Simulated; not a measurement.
Sn (beta-Sn type, space group I4_1/amd)

```
Sn
1.0
   -2.97350     2.97350     1.60615
    2.97350    -2.97350     1.60615
    2.97350     2.97350    -1.60615
Sn
2
Direct
  0.75000   0.25000   0.50000
  0.00000   0.00000   0.00000
```

In this cell atom 2 (Sn, nearest neighbour Sn at 3.080 Å; its periodic images, 3.21 Å or more away, move with it) is moved by s towards the nearest neighbour, unit vector (-0.965, 0.000, -0.261); all other atoms and the cell stay fixed.

All values below come from PBE (plane waves to 420 eV, PAW, scalar-relativistic). k mesh 13×13×13 (Γ-centred), Fermi-Dirac smearing 0.05 eV. E stands for the smeared free energy. With partly filled bands, energies and forces of such displacements shift with the k mesh and the smearing. Sn was relaxed with its symmetry unable to fall. ΔE is measured from the undisplaced structure. The last digit holds for this mesh only.

| s (Å) | ΔE (meV/cell) |
|---|---|
| -0.620 | 661.7 |
| -0.496 | 388.1 |
| -0.372 | 203.7 |
| -0.248 | withheld |
| -0.124 | 22.3 |
| 0.000 | 0.0 |
| 0.124 | 24.7 |
| 0.248 | 108.3 |
| 0.372 | 276.3 |
| 0.496 | 572.2 |
| 0.620 | 1057.1 |

Task: Fit a polynomial form (powers 2, 3, 4) to the given rows and predict ΔE at s = -0.248.

Result: Least squares on the 10 given rows: ΔE = (1449)·s² + (809.9)·s³ + (2047)·s⁴, in meV/cell with s in Å; root-mean-square residual 4.43 meV/cell. At -0.248 the fit gives 84.5 meV/cell; the calculation gives 87.9 meV/cell, so the interpolation is off by -3.4 (-3.9 %). The quadratic term alone would give 89.1 meV/cell.

(A displaced cell: forces are minus the slopes of the energy, force constants its curvatures, and phonons follow from these.)
